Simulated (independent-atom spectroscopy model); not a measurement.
## YZn₅: calculated X-ray and electron spectroscopy data

Density 6.768 g/cm³ (from a cell in the Crystallography Open Database); formula mass 416 g/mol; mass fractions Y 21.4 %, Zn 78.6 %.

**X-ray optical constants.** With n = 1 − δ + iβ, δ and β are computed by summing Henke factors over the formula unit; they are rough near edges. The attenuation length counts photoabsorption alone, and no critical angle is given where β exceeds 0.3 δ.

```
hν (eV)          δ          β  attenuation length (μm)  critical angle (°)
   50.6  5.067e-02  1.087e-01                   0.0179                   –
  524.9  3.247e-03  1.104e-03                    0.170                   –
   1740  3.901e-04  1.124e-04                    0.504                1.60
   2880  1.523e-04  2.588e-05                     1.32                1.00
 6930.3  2.581e-05  1.028e-06                     13.9               0.412
 9251.7  1.377e-05  3.428e-07                     31.1               0.301
  18800  3.621e-06  1.843e-07                     28.5               0.154
  20800  2.971e-06  1.264e-07                     37.5               0.140
```

The total electron density is 1.85 per Å³.

**Photoelectron survey.** Simulated without chemical shifts from Dirac-Slater cross sections, dipole angular factors and TPP-2M paths; analyser transmission is flat. The TPP-2M gap parameter is set to 0, which shortens the paths if the solid is an insulator. At this photon energy non-dipole terms are ignored and TPP-2M is extrapolated. Listed are full shells bound by more than 14 eV, with kinetic energy above 150 eV and area above 1 % of the strongest (a doublet is listed only if both partners pass the cuts on binding and kinetic energy, and then whole if its stronger partner passes 1 %); Auger lines and the 2s levels of N, O and F are left out, and shallow levels are bands in real solids.

Conditions: photon energy 5414.7 eV, 45° between source and analyser.

```tsv
binding energy (eV)	assignment	relative intensity
23.1	Y 4p3/2	1.3
24.4	Y 4p1/2	0.74
43.8	Y 4s	1.3
88.6	Zn 3p3/2	14.6
91.4	Zn 3p1/2	7.9
139.8	Zn 3s	17.2
155.8	Y 3d5/2	2.1
157.7	Y 3d3/2	1.5
298.8	Y 3p3/2	10.2
310.6	Y 3p1/2	5.6
392.0	Y 3s	7.6
1021.8	Zn 2p3/2	100.0
1044.9	Zn 2p1/2	53.7
1196.2	Zn 2s	96.8
2080.0	Y 2p3/2	51.9
2156.0	Y 2p1/2	28.2
2373.0	Y 2s	28.5
```

**Electron-excited X-ray lines.** Calculated thin-foil intensities (RBEB ionisation, xraylib yields and rates) for an ideal detector. Only a fixed set of main lines is modelled (Kα, Kβ; from Sc Lℓ, Lη, Lα, Lβ1-4,6,15, Lγ1-3; from Gd Mα and Mβ, which are rough), and Siegbahn partners within 80 eV are merged at their weighted mean. Lines under 0.5 % are left out.

Conditions: 200 keV beam, spectrum up to 10 keV.

| energy (keV) | assignment | relative intensity |
| --- | --- | --- |
| 0.884 | Zn Lℓ | 5.6 |
| 0.907 | Zn Lη | 2.0 |
| 1.012 | Zn Lα1,2 | 100.0 |
| 1.035 | Zn Lβ1 | 38.9 |
| 1.107 | Zn Lβ3,4 | 5.2 |
| 1.686 | Y Lℓ | 0.83 |
| 1.922 | Y Lα1,2 | 21.1 |
| 1.996 | Y Lβ1 | 9.0 |
| 2.068 | Y Lβ3,4 | 1.3 |
| 8.631 | Zn Kα1,2 | 93.6 |
| 9.572 | Zn Kβ1,3 | 12.8 |

**X-ray fluorescence.** Calculated with the Sherman equation for a thick sample under monochromatic light: primary fluorescence only, ideal detector. Only a fixed set of main lines is modelled (Kα, Kβ; from Sc Lℓ, Lη, Lα, Lβ1-4,6,15, Lγ1-3; from Gd Mα and Mβ, which are rough), and Siegbahn partners within 80 eV are merged at their weighted mean. Lines under 1 keV or 0.3 % are left out.

Conditions: 17.479 keV photons, incidence 45°, take-off 45° from the surface.

```tsv
energy (keV)	assignment	relative intensity	depth (μm)
8.631	Zn Kα1,2	100.0	8.5
9.572	Zn Kβ1,3	15.5	9.7
14.933	Y Kα1,2	62.4	7.9
16.734	Y Kβ1,3	11.7	9.2
17.013	Y Kβ2	1.6	9.3
```

The depth is the 1/e sampling depth of each line in this geometry.
